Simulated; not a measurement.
PbO₂:
```cif
data_O4Pb2
_chemical_formula_sum 'Pb2 O4'
_space_group_name_H-M_alt 'P42/mnm'
_space_group_IT_number 136
_space_group_name_Hall '-P 4n 2n'
_cell_length_a 4.98631
_cell_length_b 4.98631
_cell_length_c 3.40334
_cell_angle_alpha 90.000
_cell_angle_beta 90.000
_cell_angle_gamma 90.000
loop_
_atom_site_label
_atom_site_type_symbol
_atom_site_symmetry_multiplicity
_atom_site_Wyckoff_symbol
_atom_site_fract_x
_atom_site_fract_y
_atom_site_fract_z
_atom_site_occupancy
Pb1 Pb 2 a 0.00000 0.00000 0.00000 1
O1 O 4 f 0.30729 0.30729 0.00000 1
```

Relaxed with r²SCAN.

Decompose the optical modes at the zone centre into irreducible representations, and say which are infrared and Raman allowed.

Point group 4/mmm: Γ_opt = A1g + A2g + A2u + B1g + 2B1u + B2g + Eg + 3Eu. Infrared: A2u, Eu. Raman: A1g, B1g, B2g, Eg.

Assign frequencies (DFPT, r²SCAN in a plane-wave PAW code).

B1g 46, B1u 91, Eu 148, Eu 184, A2g 279, Eg 372, A2u 381, B1u 472, Eu 495, A1g 510, B2g 639 cm⁻¹.

Subscripts of B labels follow the axes of the standard setting.

Space group P4_2/mnm (rutile). Symmetry was held in the r²SCAN relaxation; of distortions, only those at the zone centre were tested. A small band overlap can be real or an error of a semilocal functional. As this level gives no gap, phonon frequencies hold no LO–TO term and depend on the k-mesh and smearing (Fermi–Dirac, 0.1 eV here). Spin–orbit coupling is left out wherever it is not named.

Potentials: the later of the program's two PAW sets.
